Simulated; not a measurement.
Input file for the program:

Input:
```yaml
crystal:
  lattice:
    - [0.0, 1.7339025213, 1.7339025213]
    - [1.7339025213, 0.0, 1.7339025213]
    - [1.7339025213, 1.7339025213, 0.0]
  atoms:
    - { symbol: Ni, position: [0.0, 0.0, 0.0], spin: 0.79 }
kpoints:
  mp_grid: { grid: [20, 20, 20] }
  band_path:
    path:
      - [[0.0, 0.0, 0.0], [0.5, 0.0, 0.5], [0.625, 0.25, 0.625]]  # Γ-X-U
      - [[0.375, 0.375, 0.75], [0.0, 0.0, 0.0], [0.5, 0.5, 0.5], [0.5, 0.25, 0.75], [0.5, 0.0, 0.5]]  # K-Γ-L-W-X
    npoints: 18
hamiltonian:
  xc: r2scan
  dispersion: d4
  pseudopotentials: { kind: paw }
magnetization: { spin_polarized: true }
scf:
  n_extra_bands: 9
  convergence: { dr2_threshold: 0.0000000001 }
  occupations: { method: gaussian, width: 0.1 }
checkpoint: { write: metal.run }
output:
  forces: true
  stress: true
  eigenvalues: true
  cutoff_correction: 700 eV
  dos:
    e_range: [-15.0, 12.0]
    de: 0.05
    nscf_kmesh: { grid: [31, 31, 31] }
    projected: { site_lists: { cell: [Ni] } }
```

Output (shortened):

```
Pseudopotential: Ni, paw, valence charge 18
Functional definition: r2SCAN
Crystal: 1 atoms, lattice volume = 10.426 Å³
Basis set: ecut = 500 eV, 259 PW (Γ), exchange–correlation on 72×72×72 points (64 copies of the dense FFT grid, shifted against one another)
Bands: 18, of which v1, the nominal top of the filled ones, is band 9 counted from 1 (8 counted from 0)
Symmetry: 48 space group operations
Space group: Fm-3m (ITA 225), of the structure as read, at distance tolerance 2.2e-5 Å
k-points: 256 of 8000
Starting moments: Σ|m| = 0.79 μB on 1 of 1 site
iter 1 solved again at ethr=2.84e-3 eV; its pass at ethr=3.10e-3 eV (dr2=5.10e-1 eV) is discarded
SCF iter   1: F=—  HF=-5844.566521 eV  |F-HF|=—  |Δ(HF+E_count)|=         —  Δρ=7.48e-2 (↑1.42e-2 ↓7.48e-2)  dr2=3.13e-1  dr2_τ=5.45e-3  dr2_m=1.61e-1  M=0.860 μB ∫|m|=0.932 μB  β_m=1.00  ethr=2.84e-3  ⟨swp⟩=3.4  Hψ=70546  notcnv=0
Mixer restart at iter 1: flushing history
preconditioner: auto → none
SCF iter   2: F=—  HF=-5844.427832 eV  |F-HF|=—  |Δ(HF+E_count)|=   1.39e-1  Δρ=2.88e-2 (↑2.41e-2 ↓2.88e-2)  dr2=1.17e-1  dr2_τ=8.21e-4  dr2_m=1.79e-3  M=0.806 μB ∫|m|=0.933 μB  β_m=1.00  ethr=1.74e-3  ⟨swp⟩=3.9  Hψ=23387  notcnv=0  defer=464  κ⁻¹=1.0e0(r=1)
SCF iter   3: F=—  HF=-5844.764659 eV  |F-HF|=—  |Δ(HF+E_count)|=         —  Δρ=1.74e-2 (↑1.74e-2 ↓1.16e-2)  dr2=2.04e-2  dr2_τ=1.95e-4  dr2_m=4.52e-3  M=0.836 μB ∫|m|=0.981 μB  β_m=1.00  ethr=6.49e-4  ⟨swp⟩=2.4  Hψ=15999  notcnv=0  defer=1696
Mixer restart at iter 3: flushing history
SCF iter   4: F=—  HF=-5845.026078 eV  |F-HF|=—  |Δ(HF+E_count)|=   2.61e-1  Δρ=1.28e-2 (↑9.07e-3 ↓1.28e-2)  dr2=1.69e-2  dr2_τ=1.52e-4  dr2_m=4.30e-4  M=0.817 μB ∫|m|=0.978 μB  β_m=1.00  ethr=1.14e-4  ⟨swp⟩=2.9  Hψ=16808  notcnv=0  defer=1714  κ⁻¹=1.0e0(r=1)
SCF iter   5: F=—  HF=-5845.213545 eV  |F-HF|=—  |Δ(HF+E_count)|=   1.87e-1  Δρ=1.05e-2 (↑6.64e-3 ↓1.05e-2)  dr2=1.18e-2  dr2_τ=1.10e-4  dr2_m=4.41e-4  M=0.801 μB ∫|m|=0.968 μB  β_m=1.00  ethr=9.40e-5  ⟨swp⟩=2.4  Hψ=16244  notcnv=0  defer=1714  κ⁻¹=8.2e-2(r=2)…
SCF iter   6: F=—  HF=-5845.443442 eV  |F-HF|=—  |Δ(HF+E_count)|=   2.30e-1  Δρ=3.18e-3 (↑2.33e-3 ↓3.18e-3)  dr2=1.54e-3  dr2_τ=1.70e-5  dr2_m=1.56e-4  M=0.755 μB ∫|m|=0.930 μB  β_m=1.00  ethr=6.53e-5  ⟨swp⟩=2.8  Hψ=18146  notcnv=0  defer=1714  κ⁻¹=1.8e-3(r=3)…
SCF iter   7: F=—  HF=-5845.450453 eV  |F-HF|=—  |Δ(HF+E_count)|=   7.01e-3  Δρ=2.99e-3 (↑2.99e-3 ↓2.34e-3)  dr2=1.12e-4  dr2_τ=1.50e-5  dr2_m=5.49e-4  M=0.747 μB ∫|m|=0.912 μB  β_m=1.00  ethr=8.54e-6  ⟨swp⟩=2.0  Hψ=18085  notcnv=0  defer=1716  κ⁻¹=1.2e-3(r=4)…
SCF iter   8: F=—  HF=-5845.452315 eV  |F-HF|=—  |Δ(HF+E_count)|=   1.86e-3  Δρ=8.25e-4 (↑8.25e-4 ↓4.55e-4)  dr2=2.27e-5  dr2_τ=1.87e-6  dr2_m=7.29e-6  M=0.749 μB ∫|m|=0.913 μB  β_m=1.00  ethr=6.23e-7  ⟨swp⟩=2.2  Hψ=14066  notcnv=0  defer=1716  κ⁻¹=1.1e-3(r=5)…
SCF iter  18: F=-5845.453936 eV  HF=-5845.453936 eV  |F-HF|=6.00e-11  |Δ(HF+E_count)|=  5.38e-10  Δρ=4.33e-7 (↑1.33e-7 ↓4.33e-7)  dr2=6.02e-12  dr2_τ=5.63e-14  dr2_m=7.30e-12  M=0.744 μB ∫|m|=0.907 μB  ethr=1.00e-12  ⟨swp⟩=8.3  Hψ=47399  notcnv=0
SCF 1 converged in 18 iterations: F = -5845.453936 eV  dr2 = 6.02e-12
Stability not checked (another_mixer)
NSCF: frozen V_eff on 110 k-points
NSCF: frozen V_eff on 816 k-points
SCF converged after 18 iterations
Magnetization: 0.7442 μB (9.3721 up, 8.6279 down)
Absolute magnetization: 0.9085 μB (∫|ρ↑−ρ↓|, with the PAW one-centre terms)
Spin contamination: 0.0194 ħ² per cell (⟨S²⟩ above its minimum at these occupations)
Per-site moments (μB) at R_I (Å): [(0.8099191843207437, 1.011494740350338)]
Free energy (F): -5845.453936 eV
Harris-Foulkes:  -5845.453936 eV  (|F-HF|=6.00e-11)
Internal energy: -5845.447478 eV  (E = F + TS)
E sigma→0 (E₀):  -5845.450707 eV
Entropy (-TS):   -0.006459 eV (-6.459 meV/atom)
Estimated correction to a cutoff of 700 eV: -0.001980 eV
Fermi energy:    19.105244 eV
--- Per-component energies (eV) ---
  E_band       = -294.628397
  E_kinetic    = 282.405062
  E_local      = -3371.994246  (includes V_loc(G=0)·N_el)
  E_nonlocal   = 639.917862
  E_hartree    = 1411.663796
  E_xc         = -79.068098
  E_vxc        = -117.408740  (∫ρ·V_xc dr)
  E_paw        = -1643.739133  (= ΣΔE_a)
  E_vpaw       = -559.589708  (= ΣTr[D̂ρ^β])
  E_aug_tail   = 0.000243  (compensation charges beyond the density's cutoff)
  E_vtau       = 8.713727  (kinetic-family band-sum trace: ∫τ·v_τ [+ j·A + Jᵃ·Aᵃ] dr)
  E_ewald      = -3084.170764
  E_disp       = -0.162130  (pairwise vdW)
  E_core_change = -0.300069  (= ΣΔE_core)
  E_smearing   = -0.006459  (= −TS)
  E_closure    = 0.000000  (closes the sum)
  Σ components = -5845.453936   (vs F -5845.453936, Δ=0.00e0)
  [band-id]    e_kinetic+e_local+e_nonlocal+2·e_hartree+e_vxc+e_vpaw+e_augmentation_tail+e_vtau = -294.628209   (vs E_band -294.628397, Δ=1.88e-4)
--- Forces (eV/Å), atoms counted from 1 ---
  atom   1  Ni     0.00000000     0.00000000     0.00000000
  max |Σ_I F_I| component: 0.0 eV/Å
--- Stress (GPa, compression-positive) ---
       -0.003750       0.000000       0.000000
        0.000000      -0.003750       0.000000
        0.000000       0.000000      -0.003750
  P = ⅓ Tr σ = -0.0037 GPa (-0.037 kbar)
--- Band table (eV; the first three rows and the last of 512) ---
  k-point 0 ↑: bands = ["-88.7623", "-47.5150", "-47.5150", "-47.5150", "9.2585", "15.9912", "15.9912", "15.9912", "17.3666", "17.3666", "43.7263", "48.2630", "48.2630", "48.2630", "50.8260", "50.8260", "50.8260", "54.3869"]
  k-point 1 ↑: bands = ["-88.7614", "-47.5215", "-47.5160", "-47.5160", "9.3635", "15.9641", "16.0150", "16.0150", "17.3561", "17.3561", "43.4333", "46.7448", "47.9615", "47.9615", "51.2384", "51.2384", "51.8425", "55.2198"]
  k-point 2 ↑: bands = ["-88.7585", "-47.5400", "-47.5186", "-47.5186", "9.6746", "15.8894", "16.0800", "16.0800", "17.3313", "17.3313", "42.0334", "45.3097", "47.3804", "47.3804", "52.1031", "52.1031", "52.2766", "57.7861"]
  k-point 255 ↓: bands = ["-87.3424", "-46.3516", "-46.3516", "-46.2740", "15.1308", "16.3695", "16.3695", "18.0527", "19.6983", "27.3568", "27.3568", "29.6518", "31.2602", "51.0224", "51.0224", "53.9820", "59.2063", "71.3139"]
```

Cost: roughly 60 core-seconds on shared cores.

The r²SCAN+D4 relaxation kept the symmetry of its start. Magnetic state: ferromagnetic, chosen from 3 collinear starts compared on coarse meshes (ties went to the first, and starts can fall back to one state), not a proven ground state. Textbook magnetic order: ferromagnetic. Other orbital occupations within this spin state were not tried. For itinerant 3d metals, meta-GGAs of the SCAN family and hybrids are commonly reported to give too large moments. The pairwise dispersion correction was not fitted to metals.

Potentials: the later of the program's two PAW sets.

The program is a plane-wave DFT code.
